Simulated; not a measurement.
According to the unnamed program at the LDA level (PAW), MgSe in the wurtzite structure (P6_3mc) relaxes to a = 4.172 Å, c = 6.715 Å. Mg has 4 nearest neighbours from 2.54 Å (tetrahedral); Se has 4 nearest neighbours from 2.54 Å (tetrahedral). Its formation energy from the elements is -1.24 eV/atom, with no fitted shifts.

The Kohn–Sham gap is 2.55 eV (direct). The valence maximum lies at Γ and the conduction minimum at Γ. The electron mass is 0.18, 0.19, 0.19 mₑ (principal values). The hole mass is 0.17, 3.1, 3.1 mₑ (principal values).

The bulk modulus is 50.7 GPa.

The workflow started from a Materials Project entry (that database holds measured and hypothetical structures alike); the Crystallography Open Database copy checked does not list it. COD files the formula under space group No. 225. Its standing as an ambient phase is unchecked. The cell was relaxed with LDA under the symmetry of its start; whether a distortion lowers the energy is not shown. The references are the lowest solids computed at this level, not always the standard phases. Scalar-relativistic: spin–orbit coupling is off unless named, which matters more the heavier the elements.

Potentials: the later of the program's two PAW sets.
